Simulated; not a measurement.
**TiB2: stiffness from a series of strains**

```xyz
3
Lattice="3.0292 0.0000 0.0000 -1.5146 2.6234 0.0000 0.0000 0.0000 3.2284" Properties=species:S:1:pos:R:3 pbc="T T T"
Ti    0.0000    0.0000    0.0000
B     0.0000    1.7489    1.6142
B     1.5146    0.8745    1.6142
```

Atoms are numbered in the order listed.

The cell comes from COD entry 2002799, which wasn't checked; take it as a given geometry.

The calculation used DFT, PBEsol, all-electron LAPW, scalar-relativistic.

Sampling and basis: a Γ-centred 14×14×11 k mesh, Fermi–Dirac smearing of 0.03 eV, basis error target 1 meV/atom, no spin polarisation.

The strain is applied along the Cartesian axes of the cell as listed (the other components stay zero). Fractional coordinates are held (clamped ions).

σ is the change of stress from the unstrained cell, whose pressure is -5.19 GPa (positive in compression); in σ tension is positive, so slopes are stress–strain coefficients at that pressure. In a metal the k mesh adds noise.

Only quantities that a quadratic follows smoothly over the whole series are listed; rougher ones are left out.

```
εxx = εyy  σzz (GPa)  σxx (GPa)
  -0.0200      -4.03     -15.47
   0.0000       0.00       0.00
   0.0100       1.72       6.75
   0.0200       3.21      12.95
```

Question: Fit the series and read off the stiffness at zero strain.

Answer: Least-squares fits y = p0 + p1 x + p2 x² to the rows give σzz (GPa): p1 = 181, p2 = -1000; σxx (GPa): p1 = 710, p2 = -3100. So C13 + C23 = 181 GPa and C11 + C12 = 710 GPa, for these axes.

Question: One run, at εxx = εyy = -0.0100, is withheld. Predict its row.

Answer: The fits give -1.91, -7.43; the run gave -1.93, -7.39.

Cost: 5 timed runs behind this (inputs of 3 atoms) took 20 to 26 s of wall time each (median 23 s), on one thread of Arm Neoverse V1. Launch command: `dft run input.yaml --threads 1 --pin off --max-ram 4096MiB --backend cpu --events-out ev --progress --plain --runs-dir out`. The hosts were shared with other jobs. The program was a development build.
